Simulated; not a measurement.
BaF2 (space group Pnma)

```
BaF2
1.0
    6.51816     0.00000     0.00000
    0.00000     3.93165     0.00000
    0.00000     0.00000     7.76065
Ba F
4 8
Direct
  0.24988   0.75000   0.11795
  0.75012   0.25000   0.88205
  0.25012   0.25000   0.61795
  0.74988   0.75000   0.38205
  0.03304   0.25000   0.32950
  0.96696   0.75000   0.67050
  0.46696   0.75000   0.82950
  0.53304   0.25000   0.17050
  0.64153   0.25000   0.56803
  0.35847   0.75000   0.43197
  0.85847   0.75000   0.06803
  0.14153   0.25000   0.93197
```

The slice is a (001) plane (indices of the conventional cell) through the point (0.533, 0.250, 0.171) (fractional), spanned by u = [010] and v = [100] in vectors of this cell: u (3.93 Å) and v (6.52 Å, at 90° to u). It covers one period; positions are fractions (u, v).

Calculation: LDA (plane waves to 420 eV, PAW, scalar-relativistic). k mesh 4×7×4. These are valence fields of a PAW run, semicore shells included where kept as valence: close to a nucleus they are smooth pseudo fields. BaF2 was relaxed with its symmetry unable to fall. This structure of BaF2 comes from the Materials Project and wasn't matched to a measured cell, so whether it has been observed is unchecked; the measured ambient cells at hand have space group No. 225.

Predict the map of the electrostatic potential energy of an electron, from the cell's mean on the slice.


```
|xxxxxxxxxx7766554444556677xxxxxxxx|
|xxxxxxxx77664422222233445566xxxxxx|
|xxxxxxxx55330000000000003355xxxxxx|
|xxxx7766330000000000000000336677xx|
|887766440000xxxxxxxxxxxx0000446677|
|776655220000xxxxxxxxxxxx0000225566|
|6666440000xxxxxxxxxxxxxxxx00004466|
|6666440000xxxxxxxxxxxxxxxx00004466|
|6666440000xxxxxxxxxxxxxxxx00004466|
|776655220000xxxxxxxxxxxx0000225566|
|88776644000000xxxxxxxx000000446677|
|8888775533000000000000000033557788|
|9999887755331100000000113355778899|
|9999998877664433333333446677889999|
|9999999988777766666666777788999999|
|9999999999888877777777888899999999|
|99999999998888xxxxxxxx888899999999|
|99999999998877xxxxxxxx778899999999|
|999988888888xxxxxxxxxxxx8888889999|
|88888888887777xxxxxxxx667788888888|
|88888888887777xxxxxxxx777788888888|
|8888888888777766666666777788888888|
|9999888888777766666666777788888899|
|xxxx8899887777666666667777888888xx|
|xxxxxxxx88887766666666778888xxxxxx|
|xxxxxxxx88887777666677778888xxxxxx|
|xxxxxxxxxx8877776666777788xxxxxxxx|
|xxxxxxxxxx8877666666667788xxxxxxxx|
```
Scale: ten equal steps from 0.00 (start of '0') to 8.79 (end of '9'), in the order '0123456789'. Values: electrostatic potential energy of an electron, from the cell's mean, in eV. The map has 17 points along u (two characters each, u = 0 at the left) and 28 along v (v = 0 in the bottom row). Points within 1 Å of a nucleus are blanked (x), as the pseudised field means little there. Values under 0 eV are set to 0. The zero, the cell's mean, hangs on the PAW cores.
